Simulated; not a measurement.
Mg2ZnO3 and its competing phases

Method: DFT PBE, scalar-relativistic, plane waves, PAW. Settings: cutoff 420 eV, Γ-centred meshes spaced at most about 0.3 Å⁻¹, and about 0.25 Å⁻¹ or finer for metals (2π included), Gaussian smearing. No spin polarisation.

Energies over the elements count from the elements' standard structures at the same level (O₂ as a molecule), with no fitted energy shifts.

Temperature and zero-point effects are left out.

The competitors are the elements and 18 reference phases of this chemical system (from databases or known types, among them Mg15Zn, Mg2Zn, Mg2Zn11, Mg2ZnO3, Mg3Zn, Mg3ZnO4, Mg5Zn, MgO), relaxed at the same level; some compounds that the Crystallography Open Database lists (Mg21Zn25, Mg4Zn7) aren't among them, so the margin is a lower bound.

The candidate was reached from: random cell.

Space group P4/mmm (No. 123). a = 4.546 Å, b = 4.546 Å, c = 3.862 Å, α = 90.00°, β = 90.00°, γ = 90.00°
```tsv
atom	site	symmetry	x	y	z
Mg	2f	mmm.	0.5000	0.0000	0.0000
Zn	1d	4/mmm	0.5000	0.5000	0.5000
O	2e	mmm.	0.5000	0.0000	0.5000
O	1c	4/mmm	0.5000	0.5000	0.0000
```

**Question.** Into what would it decompose?

**Answer.** Its formation energy is -1.674 eV/atom. The lowest competing mixture at this composition is this:

| phase | space group | source | share of atoms | ΔE_f (eV/atom) |
| --- | --- | --- | --- | --- |
| MgO | Fm-3m (No. 225) | Materials Project | 0.6667 | -2.685 |
| ZnO | P6_3mc (No. 186) | Materials Project | 0.3333 | -1.424 |

The mixture lies at -2.265 eV/atom, and the candidate lies at least 0.59 eV/atom above it. The candidate matches no cell in the subsets of the Crystallography Open Database and the Materials Project at hand. A phase this far over the hull is unlikely to be made.
